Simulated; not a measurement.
Task: Free-standing sheets of Bi2VTe4, MnBi2Te4-type layer and Bi2NiTe4, MnBi2Te4-type layer are relaxed with r²SCAN+D4 in a plane-wave PAW code. Aligned at the vacuum level, what band offsets and what type of junction result?

Result: Bi2VTe4: VBM -4.55, CBM -3.85 eV; Bi2NiTe4: VBM -4.84, CBM -4.25 eV. Valence offset 0.29 eV (Bi2VTe4 higher), conduction offset 0.40 eV (Bi2NiTe4 lower): type II (staggered).

Mismatch of the primitive lattice constants: 4.297 against 4.223 Å, 1.7 %.

Natural alignment of Kohn–Sham levels: no interface dipole, strain or quasiparticle shift.

Spin orders computed, not proven ground states: Bi2VTe4, MnBi2Te4-type layer ferromagnetic; Bi2NiTe4, MnBi2Te4-type layer ferromagnetic. All cells were relaxed under the symmetry of their starts (and spin orders); stability against distortions was not tested throughout. Spin–orbit coupling is left out wherever it is not named. Constructed layers (a layer type filled with these elements): Bi2VTe4, MnBi2Te4-type layer; Bi2NiTe4, MnBi2Te4-type layer.

Potentials: the later of the program's two PAW sets.

Edges and masses are those of Kohn–Sham bands, whose gap is no quasiparticle gap.
